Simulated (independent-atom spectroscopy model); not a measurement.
**X-ray reflectivity of Si₃N₄ / SiO₂**

Simulated: specular X-ray reflectivity by Parratt recursion with Névot-Croce roughness and Henke factors; no beam divergence or background; θ is the grazing angle of incidence, not 2θ. Photon energy 6930.3 eV; layers from the top.

```csv
layer,density (g/cm³),thickness (nm),roughness of its top (nm)
Si₃N₄,3.12,4.71,0.11
SiO₂,2.2,substrate,0.48
```

| θ (°) | log₁₀ R |
| --- | --- |
| 0.1 | -0.01 |
| 0.15 | -0.01 |
| 0.2 | -0.02 |
| 0.25 | -0.09 |
| 0.3 | -0.79 |
| 0.35 | -1.11 |
| 0.4 | -1.34 |
| 0.45 | -1.54 |
| 0.5 | -1.72 |
| 0.55 | -1.90 |
| 0.6 | -2.06 |
| 0.65 | -2.23 |
| 0.7 | -2.39 |
| 0.75 | -2.56 |
| 0.8 | -2.73 |
| 0.85 | -2.91 |
| 0.9 | -3.08 |
| 0.95 | -3.26 |
| 1 | -3.42 |
| 1.05 | -3.57 |
| 1.1 | -3.68 |
| 1.15 | -3.76 |
| 1.2 | -3.81 |
| 1.25 | -3.83 |
| 1.3 | -3.83 |
| 1.35 | -3.84 |
| 1.4 | -3.85 |
| 1.45 | -3.87 |
| 1.5 | -3.89 |
| 1.55 | -3.93 |
| 1.6 | -3.97 |
| 1.65 | -4.02 |
| 1.7 | -4.08 |
| 1.75 | -4.15 |
| 1.8 | -4.23 |
| 1.85 | -4.31 |
| 1.9 | -4.40 |
| 1.95 | -4.48 |
| 2 | -4.57 |
| 2.05 | -4.65 |
| 2.1 | -4.72 |
| 2.15 | -4.78 |
| 2.2 | -4.82 |
| 2.25 | -4.85 |
| 2.3 | -4.87 |
| 2.35 | -4.88 |
| 2.4 | -4.89 |
| 2.45 | -4.90 |
| 2.5 | -4.91 |
| 2.55 | -4.93 |
| 2.6 | -4.95 |
| 2.65 | -4.97 |
| 2.7 | -5.00 |
| 2.75 | -5.04 |
| 2.8 | -5.08 |
| 2.85 | -5.12 |
| 2.9 | -5.17 |
| 2.95 | -5.22 |
| 3 | -5.27 |
| 3.05 | -5.31 |

The reflectivity stays below one half from 0.3° on. Away from its ends the grid shows no minima deeper than 0.02 in log₁₀ R, and log₁₀ R is -5.3 at 3.05°.
